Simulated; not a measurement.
ReC:
```
CELL_PARAMETERS angstrom
      0.00000     2.17336     2.17336
      2.17336     0.00000     2.17336
      2.17336     2.17336     0.00000
ATOMIC_POSITIONS crystal
  Re 0.00000 0.00000 0.00000
  C  0.50000 0.50000 0.50000
```

Relaxed with PBE. Special points in fractions of this cell's reciprocal vectors: Γ (0.000, 0.000, 0.000); X (0.500, 0.000, 0.500); U (0.625, 0.250, 0.625); K (0.375, 0.375, 0.750); L (0.500, 0.500, 0.500); W (0.500, 0.250, 0.750).

List the band energies nearest the Fermi level at these points for PBE in a plane-wave PAW code.

In eV from the Fermi level; about four levels below and three above (degenerate sets whole), none deeper than 8.9 eV; … stands for higher levels left out; points with the same levels are listed once.

| k | below | above |
|---|---|---|
| Γ | -3.41 -3.41 -3.41 -1.83 -1.83 -1.09 -1.09 -1.09 | … |
| X | -5.92 -2.66 -2.66 -0.19 | 1.14 1.14 … |
| U | -7.30 -6.27 -5.25 -2.13 | 0.41 1.63 3.90 |
| L | -6.98 -6.98 | 0.05 0.05 1.50 |
| W | -6.42 -6.42 -0.05 -0.05 | 1.15 2.57 … |

Space group Fm-3m (rock salt). The start of the workflow was typed in or built on a structure type; neither database checked (COD, Materials Project) lists it. Whether it is the stable phase at ambient conditions was not checked. Symmetry was held in the PBE relaxation; its stability against distortions is not shown here. No spin polarisation was allowed. Its formation energy is positive at this level, so the cell may be metastable or incomplete. Scalar-relativistic: spin–orbit coupling is off unless named, which matters more the heavier the elements.

Potentials: the earlier of the program's two PAW sets.
